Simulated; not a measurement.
A distorted cell of TlBr (CsCl type):

```
TlBr
1.0
    8.10641     0.00000     0.00000
    0.00000     4.05321     0.00000
    0.00000     0.00000     4.05321
Tl Br
2 2
Cartesian
  0.00000   0.00000   0.00000
  4.05321   0.00000   0.00000
  2.14660   2.02660   2.02660
  5.95981   2.02660   2.02660
```

The numbers are results of PBE (plane waves to 420 eV, PAW, scalar-relativistic), not measurements. k mesh 4×8×8 (Γ-centred), Fermi-Dirac smearing 0.05 eV. Compression counts positive. Spin-orbit coupling is left out, though Tl is heavy. TlBr was relaxed with its symmetry unable to fall.

Task: What forces act on the atoms (eV/Å, Cartesian)?

Result: 
```
atom      Fx     Fy     Fz
----  ------  -----  -----
Tl1    0.000  0.000  0.000
Tl2    0.000  0.000  0.000
Br3   -0.343  0.000  0.000
Br4    0.343  0.000  0.000
```

(For displaced atoms, the force is minus the slope of the energy, and its curvature is a force constant, which sets phonon frequencies.)
